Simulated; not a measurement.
B in space group I4_132 (No. 214; B on 8a) at seven volumes, DFT-PBE with PAW potentials, scaled uniformly. One row is withheld.

| V (Å³/atom) | P (GPa) |
|---|---|
| 11.458 | ? |
| 11.836 | 7.37 |
| 12.214 | 3.44 |
| 12.591 | 0.00 |
| 12.969 | -3.02 |
| 13.347 | -5.67 |
| 13.725 | -8.00 |

Q: Fit the shown pressures and predict the withheld one.

A: P = (3/2)B₀(x^(7/2) − x^(5/2))[1 + (3/4)(B′ − 4)(x − 1)] with x = (V₀/V)^(2/3). Least squares on the six rows gives V₀ = 12.591 Å³/atom, B₀ = 107 GPa, B′ = 3.37. At V = 11.458, x = 1.0649 and, with these rounded parameters, P = 11.81 GPa. The run itself gave 11.86 GPa; the small difference comes from rounding B₀, not from a failure of the fit.

The start of the workflow was typed in or built on a structure type; neither database checked (COD, Materials Project) lists it. It is not the phase usual at ambient conditions (space group No. 166). The PBE relaxation kept the symmetry of its start; whether a distortion lowers the energy is not shown.

Potentials: the later of the program's two PAW sets.
